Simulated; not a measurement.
With DFT-r²SCAN with PAW potentials, MgSe in the wurtzite structure (P6_3mc) relaxes to a = 4.223 Å, c = 6.816 Å. Mg has 4 nearest neighbours from 2.57 Å (tetrahedral); Se has 4 nearest neighbours from 2.57 Å (tetrahedral). Its formation energy from the elements is -1.47 eV/atom, with no fitted shifts.

The Kohn–Sham gap is 3.35 eV (direct). The valence maximum lies at Γ and the conduction minimum at Γ.

The first step of the workflow began from a Materials Project structure, measured or hypothetical; the Crystallography Open Database copy checked does not list it. COD files the formula under space group No. 225, so this cell is another polymorph or a model. Its standing as an ambient phase is unchecked. The cell was relaxed with r²SCAN under the symmetry of its start; whether a distortion lowers the energy is not shown. The references are the lowest solids computed at this level, not always the standard phases. Spin–orbit coupling is left out wherever it is not named.

Potentials: the earlier of the program's two PAW sets. The files were generated under PBE; for other functionals the program regenerates the frozen cores, and for LDA and PBEsol the local potential too.
